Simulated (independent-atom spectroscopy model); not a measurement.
# Neutron scattering length density of BP₄S₃Br₃

Material: BP₄S₃Br₃, density 2.445 g/cm³ (from a DFT-relaxed cell). Calculated from tabulated bound coherent scattering lengths (real part) and cross sections, with absorption scaled as 1/v; nuclear scattering only.

Wavelength 1.798 Å.

| Item | Value |
| --- | --- |
| Scattering length density | 1.71 × 10⁻⁶ Å⁻² |
| Critical q | 0.00928 Å⁻¹ |
| Absorption coefficient | 2.47 cm⁻¹ |
| Incoherent coefficient | 0.00638 cm⁻¹ |
| N × coherent cross section (no crystal structure) | 0.116 cm⁻¹ |
| 1/e length, absorption and incoherent | 4.04 mm |
| X-ray scattering length density at Cu Kα (rₑNΣf₁, Henke) | 19.2 × 10⁻⁶ Å⁻² |
